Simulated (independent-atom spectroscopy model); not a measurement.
Simulated characterisation of Ba₆Mg₂₃

Density 2.62 g/cm³ (from a DFT-relaxed cell); formula mass 1380 g/mol; mass fractions Ba 59.6 %, Mg 40.4 %.

**Ion backscattering.** Calculated for a thin film: kinematic factor at the mean atomic weight, Rutherford cross section in the laboratory frame with L'Ecuyer screening, area = atoms × cross section. Energy loss, isotope splitting and nuclear resonances are left out, resolution is ideal, and atoms about as light as the ion give no peak.

Conditions: 3 MeV ⁷Li ions, scattering angle 170°.

```
energy (keV)  assignment  relative intensity  kinematic factor  cross section (b/sr)
         922          Mg                15.0            0.3074                 0.159
        2449          Ba               100.0            0.8163                  4.06
```

**Neutron scattering length density.** Calculated from tabulated bound coherent scattering lengths (real part) and cross sections, with absorption scaled as 1/v; nuclear scattering only.

Wavelength 1.798 Å.

* Scattering length density: 1.76 × 10⁻⁶ Å⁻²
* Critical q: 0.00940 Å⁻¹
* Absorption coefficient: 0.00918 cm⁻¹
* Incoherent coefficient: 0.00312 cm⁻¹
* N × coherent cross section (no crystal structure): 0.117 cm⁻¹
* 1/e length, absorption and incoherent: 813 mm
* X-ray scattering length density at Cu Kα (rₑNΣf₁, Henke): 19.6 × 10⁻⁶ Å⁻²
